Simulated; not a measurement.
The relaxed structure here is a generated cell of KTaO3: the first start was made by a random draw of sites in a space group, and the end was not matched to a known phase here, so it may be hypothetical. Known forms of KTaO3 include space group No. 221.

One stationary structure of KTaO$_{3}$. Space group P6/mmm (No. 191). These are PBEsol (plane waves to 420 eV, PAW, scalar-relativistic) values and carry that method's errors.

```cif
data_KO3Ta
_chemical_formula_sum 'K1 O3 Ta1'
_space_group_name_H-M_alt 'P6/mmm'
_space_group_IT_number 191
_space_group_name_Hall '-P 6 2'
_cell_length_a 4.15911
_cell_length_b 4.15911
_cell_length_c 6.83712
_cell_angle_alpha 90.000
_cell_angle_beta 90.000
_cell_angle_gamma 120.000
loop_
_atom_site_label
_atom_site_type_symbol
_atom_site_symmetry_multiplicity
_atom_site_Wyckoff_symbol
_atom_site_fract_x
_atom_site_fract_y
_atom_site_fract_z
_atom_site_occupancy
K1 K 1 b 0.00000 0.00000 0.50000 1
O1 O 3 f 0.00000 0.50000 0.00000 1
Ta1 Ta 1 a 0.00000 0.00000 0.00000 1
```

| Property | Value |
|---|---|
| Volume per atom | 20.48 Å³ |
| Density | 4.35 g/cm³ |
| Band gap | no gap (metallic) |
| Density of states at the Fermi level | about 0.32 states/eV/atom (0.05 eV Fermi–Dirac broadening, 13×13×7 k-mesh) |
| Shortest distances | O–O 2.08 Å; O–Ta 2.08 Å; K–Ta 3.42 Å |
| k-mesh | 13×13×7 |

No spin polarisation in the result. No Hubbard U is applied.

The run could not lose the symmetry of its start: the end is stationary, and may be a saddle point rather than a minimum.

All atoms sit on sites fixed by symmetry, so only the cell could relax.
